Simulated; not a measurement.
The cell below belongs to a search over invented structures; it isn't taken from experiment.

Input and command of a plane-wave DFT calculation:

```yaml
crystal:
  lattice:
    - [6.037437581, 0.0, 0.0]
    - [-2.6608542903, 5.477521933, 0.0]
    - [-0.1071884182, -1.5788794265, 14.3213074967]
  atoms:
    - { symbol: Ba, position: [0.9311776995, 0.0243183846, 0.4858717702] }
    - { symbol: Ba, position: [0.4665877592, 0.7492349188, 0.8942093061] }
    - { symbol: V, position: [0.1152968115, 0.0417361637, 0.9690727077], spin: 2.0 }
    - { symbol: V, position: [0.2761192288, 0.6392923852, 0.3320190913], spin: 2.0 }
    - { symbol: V, position: [0.5965718661, 0.3047302919, 0.6696567779], spin: 2.0 }
    - { symbol: Tl, position: [0.5481777249, 0.2968360844, 0.4017171207] }
    - { symbol: Tl, position: [0.0139257016, 0.0384691733, 0.7472396914] }
    - { symbol: Tl, position: [0.9781336758, 0.9373048768, 0.2191630252] }
    - { symbol: Tl, position: [0.3224274045, 0.6663784876, 0.6063993275] }
    - { symbol: Tl, position: [0.8388010975, 0.3864767431, 0.0596355977] }
    - { symbol: O, position: [0.8567794131, 0.967130223, 0.0351195735] }
    - { symbol: O, position: [0.0458652066, 0.809229446, 0.8798203517] }
    - { symbol: O, position: [0.1627766078, 0.3075197637, 0.9190827815] }
    - { symbol: O, position: [0.3718880666, 0.063383105, 0.0271419234] }
    - { symbol: O, position: [0.5965390918, 0.7735359085, 0.3435589005] }
    - { symbol: O, position: [0.1802043315, 0.8464595115, 0.3875739754] }
    - { symbol: O, position: [0.1689616117, 0.3645023641, 0.3855213401] }
    - { symbol: O, position: [0.1653159353, 0.5773097994, 0.2202047535] }
    - { symbol: O, position: [0.8795959342, 0.3661290258, 0.6222005632] }
    - { symbol: O, position: [0.5828169306, 0.560204184, 0.7275784545] }
    - { symbol: O, position: [0.5240296636, 0.074493361, 0.741211897] }
    - { symbol: O, position: [0.3780082378, 0.2053257985, 0.5760010702] }
basis:
  ecutwfc: 420
kpoints:
  mp_grid: { grid: [4, 4, 2] }
hamiltonian:
  xc: pbe
scf:
  occupations: { method: gaussian, width: 0.1 }
  lower_state_search: "off"
output:
  forces: true
  stress: true
  eigenvalues: true
  populations: true
magnetization:
  spin_polarized: true
```

```bash
dft run input.yaml --threads 1 --pin off --max-ram 2816MiB --backend cpu --events-out ev --progress --plain --runs-dir out
```

Processor: Intel(R) Xeon(R) Platinum 8488C (Sapphire Rapids), 1 thread, on a host shared with other jobs.

**Question.** Estimate time, memory and problem size.

**Answer.** About 7 min, peak memory 1.9 GiB. It solves 123 bands at 20 k points (after reduction by symmetry) with about 9239 plane waves, in 22 SCF iterations.
